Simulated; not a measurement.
Unnamed-code input:

Unnamed-code input:
```yaml
crystal:
  lattice:
    - [-2.2346192844, 2.2346192844, 2.2346192844]
    - [2.2346192844, -2.2346192844, 2.2346192844]
    - [2.2346192844, 2.2346192844, -2.2346192844]
  atoms:
    - { symbol: C, position: [0.5, 0.0, 0.3130014572] }
    - { symbol: C, position: [0.6869985428, 0.5, 0.0] }
    - { symbol: C, position: [0.3130014572, 0.5, 0.0] }
    - { symbol: C, position: [0.0, 0.6869985428, 0.5] }
    - { symbol: C, position: [0.0, 0.3130014572, 0.5] }
    - { symbol: C, position: [0.5, 0.0, 0.6869985428] }
    - { symbol: C, position: [0.1869985428, 0.1869985428, 0.1869985428] }
    - { symbol: C, position: [0.8130014572, 0.8130014572, 0.8130014572] }
kpoints:
  mp_grid: { grid: [9, 9, 9] }
hamiltonian:
  xc: r2scan
  pseudopotentials: { kind: paw }
scf:
  occupations: { method: gaussian, width: 0.01 }
relax:
  f_tol: 0.002
  max_steps: 60
  cell: { stress_tol: 0.03 }
output: { eigenvalues: true }
```

Output (shortened):

```
Relaxation: its limit of steps is 60 (relax.max_steps)
Pseudopotentials: kind: paw
Pseudopotential: C, paw, valence charge 4
Functional definition: r2SCAN
Crystal: 8 atoms, lattice volume = 44.634 Å³
Basis set: ecut = 500 eV, 1157 PW (Γ), exchange–correlation on 120×120×120 points (64 copies of the dense FFT grid, shifted against one another)
Bands: 24, of which v1, the nominal top of the filled ones, is band 16 counted from 1 (15 counted from 0)
Symmetry: 24 space group operations
Space group: Ia-3 (ITA 206), of the structure as read, at distance tolerance 3.5e-5 Å
k-points: 45 of 729
PAW frozen core: C, regenerated for the run's functional
Initial wavefunctions: pseudopotential atomic-orbital guess
Eigensolver: davidson
Functional: x = r2scan, c = r2scan; τ floored in thin density (d = 2e-4 eV/Å³)
SCF iter   1: F=—  HF=-2006.364545 eV  |F-HF|=—  |Δ(HF+E_count)|=         —  Δρ=1.22e-2  dr2=2.70e-2  dr2_τ=1.34e0  ethr=1.77e-3  ⟨swp⟩=6.0  Hψ=5422  notcnv=0
all-band conjugate gradients solve this SCF's bands
preconditioner: auto → none
SCF iter   2: F=—  HF=-2006.612033 eV  |F-HF|=—  |Δ(HF+E_count)|=   2.47e-1  Δρ=6.65e-3  dr2=6.05e-3  dr2_τ=4.43e-4  ethr=8.44e-5  ⟨swp⟩=2.1  Hψ=2428  notcnv=0  defer=98
SCF iter   3: F=—  HF=-2006.612297 eV  |F-HF|=—  |Δ(HF+E_count)|=   2.64e-4  Δρ=4.13e-4  dr2=2.87e-5  dr2_τ=2.00e-5  ethr=1.89e-5  ⟨swp⟩=3.0  Hψ=1937  notcnv=0  defer=98
SCF iter   4: F=—  HF=-2006.612328 eV  |F-HF|=—  |Δ(HF+E_count)|=   3.11e-5  Δρ=8.76e-5  dr2=8.23e-7  dr2_τ=1.77e-7  ethr=8.96e-8  ⟨swp⟩=2.2  Hψ=1573  notcnv=0  defer=98
iter 5 did not close the SCF: its close was put off for the readings that it lacked (scf_convergence_deferred on its scf_iter line)
SCF iter   5: F=-2006.612330 eV  HF=-2006.612330 eV  |F-HF|=5.90e-8  |Δ(HF+E_count)|=   1.81e-6  Δρ=1.66e-5  dr2=2.65e-8  dr2_τ=3.03e-9  ethr=2.57e-9  ⟨swp⟩=2.0  Hψ=1666  notcnv=0  defer=98
SCF iter   6: F=-2006.612330 eV  HF=-2006.612330 eV  |F-HF|=2.82e-11  |Δ(HF+E_count)|=   6.30e-8  Δρ=3.63e-7  dr2=2.02e-11  dr2_τ=2.41e-12  ethr=8.29e-11  ⟨swp⟩=7.3  Hψ=4397  notcnv=0
SCF 1 converged in 6 iterations: F = -2006.612330 eV  dr2 = 2.02e-11
relax step   1: F+E_penalty+E_count = -2006.61232959 eV  Δ(F+E_penalty+E_count) = +0.000e0 eV  max|allowed force component| = 3.903e-4 eV/Å  Δτ_max = 0.0000 Å  P = -0.048 GPa  Ω = 44.634 Å³  (6 SCF iters, dr2 threshold 1.00e-7 eV, accepted)
density extrapolation: transplant  |δρ|_rms = 1.180e-1 e/Å³  SAD shift = 5.636e-5 e/Å³
Crystal: 8 atoms, lattice volume = 44.631 Å³
Initial density: handed on by an earlier stage of this run
Initial wavefunctions: those handed on with the density
iter 1 solved again at ethr=2.64e-10 eV; its pass at ethr=3.10e-3 eV (dr2=8.45e-8 eV) is discarded
SCF iter   1: F=—  HF=-2006.612331 eV  |F-HF|=—  |Δ(HF+E_count)|=         —  Δρ=1.52e-5  dr2=7.91e-8  dr2_τ=1.31e-7  ethr=2.64e-10  ⟨swp⟩=2.0  Hψ=5926  notcnv=0
preconditioner: auto → none
SCF iter   2: F=—  HF=-2006.612332 eV  |F-HF|=—  |Δ(HF+E_count)|=   1.23e-7  Δρ=7.11e-6  dr2=1.68e-8  dr2_τ=6.06e-10  ethr=2.47e-10  ⟨swp⟩=2.0  Hψ=1744  notcnv=0
SCF iter   3: F=-2006.612332 eV  HF=-2006.612332 eV  |F-HF|=3.30e-11  |Δ(HF+E_count)|=  4.21e-10  Δρ=5.87e-7  dr2=9.78e-11  dr2_τ=8.81e-12  ethr=1.80e-11  ⟨swp⟩=4.0  Hψ=3398  notcnv=0
SCF 2 converged in 3 iterations: F = -2006.612332 eV  dr2 = 9.78e-11
relax step   2: F+E_penalty+E_count = -2006.61233156 eV  Δ(F+E_penalty+E_count) = -1.972e-6 eV  max|allowed force component| = 2.186e-4 eV/Å  Δτ_max = 0.0000 Å  P = -0.019 GPa  Ω = 44.631 Å³  energy of the carried Pulay correction = +1.210e-6 eV  (3 SCF iters, dr2 threshold 5.77e-9 eV, accepted)
Crystal: 8 atoms, lattice volume = 44.631 Å³
Initial wavefunctions: pseudopotential atomic-orbital guess (no wavefunctions were taken with the density)
iter 1 solved again at ethr=1.62e-8 eV; its pass at ethr=3.10e-3 eV (dr2=5.17e-6 eV) is discarded
SCF iter   1: F=—  HF=-2006.612317 eV  |F-HF|=—  |Δ(HF+E_count)|=         —  Δρ=1.88e-6  dr2=2.95e-10  dr2_τ=2.81e-10  ethr=1.62e-8  ⟨swp⟩=3.4  Hψ=8830  notcnv=0
preconditioner: auto → none
SCF iter   2: F=—  HF=-2006.612316 eV  |F-HF|=—  |Δ(HF+E_count)|=   3.88e-7  Δρ=8.92e-7  dr2=3.05e-11  dr2_τ=1.65e-11  ethr=1.00e-12  ⟨swp⟩=3.6  Hψ=2166  notcnv=0
SCF iter   3: F=-2006.612316 eV  HF=-2006.612316 eV  |F-HF|=2.30e-11  |Δ(HF+E_count)|=  1.61e-10  Δρ=3.22e-7  dr2=4.35e-12  dr2_τ=4.32e-12  ethr=1.00e-12  ⟨swp⟩=6.2  Hψ=4375  notcnv=0
SCF 3 converged in 3 iterations: F = -2006.612316 eV  dr2 = 4.35e-12
relax step   3: F+E_penalty+E_count = -2006.61231617 eV  Δ(F+E_penalty+E_count) = +1.539e-5 eV  max|allowed force component| = 2.199e-4 eV/Å  Δτ_max = 0.0000 Å  P = -0.018 GPa  Ω = 44.631 Å³  stress off target by 1.84e-2 GPa  SCF on the basis re-selected at this cell (its energy is not comparable with the rows above)  (3 SCF iters)
basis re-selected at this cell: Δ(F+E_penalty+E_count) = +1.539e-5 eV, ΔP = +0.001 GPa vs the last step
the relaxation is at rest under the 24 symmetry operations that the run kept from its start: a minimum is not shown …
SCF converged after 3 iterations
Stability not checked (too_few_readings)
Free energy (F): -2006.612316 eV
Harris-Foulkes:  -2006.612316 eV  (|F-HF|=2.30e-11)
Internal energy: -2006.612316 eV  (E = F + TS)
E sigma→0 (E₀):  -2006.612316 eV
Fermi energy:    14.942603 eV
--- Per-component energies (eV) ---
  E_band       = 138.989395
  E_kinetic    = 728.842531
  E_local      = -427.372911  (includes V_loc(G=0)·N_el)
  E_nonlocal   = 210.553401
  E_hartree    = 88.388339
  E_xc         = -381.328192
  E_vxc        = -526.474626  (∫ρ·V_xc dr)
  E_paw        = -804.539723  (= ΣΔE_a)
  E_vpaw       = -50.905499  (= ΣTr[D̂ρ^β])
  E_aug_tail   = 0.000038  (compensation charges beyond the density's cutoff)
  E_vtau       = 27.569779  (kinetic-family band-sum trace: ∫τ·v_τ [+ j·A + Jᵃ·Aᵃ] dr)
  E_ewald      = -1420.957612
  E_core_change = -0.198190  (= ΣΔE_core)
  E_smearing   =  0.000000  (= −TS)
  E_closure    = 0.000000  (closes the sum)
  Σ components = -2006.612316   (vs F -2006.612316, Δ=0.00e0)
  [band-id]    e_kinetic+e_local+e_nonlocal+2·e_hartree+e_vxc+e_vpaw+e_augmentation_tail+e_vtau = 138.989394   (vs E_band 138.989395, Δ=-1.84e-6)
--- Forces (eV/Å), atoms counted from 1 ---
  atom   1  C     -0.00021993    -0.00021993     0.00021993
  atom   2  C     -0.00021993     0.00021993     0.00021993
  atom   3  C      0.00021993    -0.00021993    -0.00021993
  atom   4  C      0.00021993    -0.00021993     0.00021993
  atom   5  C     -0.00021993     0.00021993    -0.00021993
  atom   6  C      0.00021993     0.00021993    -0.00021993
  atom   7  C      0.00021993     0.00021993     0.00021993
  atom   8  C     -0.00021993    -0.00021993    -0.00021993
  max |Σ_I F_I| component: 2.78e-17 eV/Å
--- Stress (GPa, compression-positive) ---
       -0.018370       0.000000       0.000000
        0.000000      -0.018370       0.000000
        0.000000       0.000000      -0.018370
  P = ⅓ Tr σ = -0.0184 GPa (-0.184 kbar)
  The stress holds the Pulay correction. Without it, at fixed plane waves, as pw.x and ABINIT print it: P = -0.0767 GPa
  The stress includes an estimate of the error left by incomplete SCF convergence (largest component  0.0000 GPa …
--- Band table (eV; the first three rows and the last of 45) ---
  k-point 0: bands = ["-9.2032", "0.2264", "0.2264", "0.2264", "1.6817", "3.1322", "3.1322", "3.1322", "3.9003", "3.9003", "6.6251", "6.6251", "6.6251", "10.7246", "11.4739", "11.4739", "19.1237", "19.1237", "19.1237", "22.4128", "22.4128", "22.4128", "26.0111", "26.0111"]
  k-point 1: bands = ["-9.0508", "-0.6042", "-0.1345", "-0.1164", "1.9117", "2.8414", "3.3149", "3.7171", "3.7548", "4.2571", "7.0762", "7.1526", "7.4611", "10.4031", "10.9067", "11.3816", "19.1071", "19.2571", "19.7105", "21.7486", "21.9874", "22.2981", "25.7077", "26.1725"]
  k-point 2: bands = ["-8.5948", "-2.2275", "-0.7296", "-0.7104", "1.9198", "2.2889", "3.7537", "3.8792", "5.0084", "5.2696", "7.9845", "8.3244", "9.0790", "9.4151", "9.6537", "11.4254", "18.8543", "19.0425", "20.4155", "20.9043", "21.7776", "22.1169", "24.6975", "24.8134"]
  k-point 44: bands = ["-4.7394", "-4.1915", "-4.1914", "-1.3530", "-1.3508", "-0.8186", "3.8425", "6.7335", "6.7528", "7.3594", "9.2388", "9.5096", "9.6184", "13.1494", "13.4202", "13.4242", "16.4610", "20.7318", "21.2436", "21.4847", "21.7739", "21.8627", "22.1912", "22.4484"]
  band table: 24 of 24 bands, residual norms ≤ 1.0e-3 eV
--- Relaxed structure (2 steps of the walk, 2 accepted, 1 SCFs on fresh bases) ---
  F+E_penalty+E_count = -2006.61231617 eV   max|allowed force component| = 2.199e-4 eV/Å   (the final SCF, on the basis selected at the relaxed cell)
to start a new deck from the relaxed geometry:
  cell:  # Å, volume = 44.6311 Å³
    - [-2.234563342468103, 2.234563342468103, 2.234563342468103]
    - [2.234563342468103, -2.234563342468103, 2.234563342468103]
    - [2.234563342468103, 2.234563342468103, -2.234563342468103]
  atoms:
    - { symbol: C, position: [0.5, 0.0, 0.31299792403901183] }
    - { symbol: C, position: [0.6870020759609881, 0.5, 0.0] }
    - { symbol: C, position: [0.31299792403901183, 0.5, 0.0] }
    - { symbol: C, position: [0.0, 0.6870020759609881, 0.5] }
    - { symbol: C, position: [0.0, 0.31299792403901183, 0.5] }
    - { symbol: C, position: [0.5, 0.0, 0.6870020759609881] }
    - { symbol: C, position: [0.18700207596098817, 0.18700207596098817, 0.18700207596098817] }
    - { symbol: C, position: [0.8129979240390118, 0.8129979240390118, 0.8129979240390118] }
```

Cost: around 14 core-seconds (rough) on shared cores.

The start of the workflow was typed in or built on a structure type. This is carbon in the BC8 structure, a predicted high-pressure phase, and not the phase usual at ambient conditions (space group No. 194, 227). The r²SCAN relaxation kept the symmetry of its start; its stability against distortions is not shown here.

Potentials: the later of the program's two PAW sets.

The unnamed code is a plane-wave DFT program.
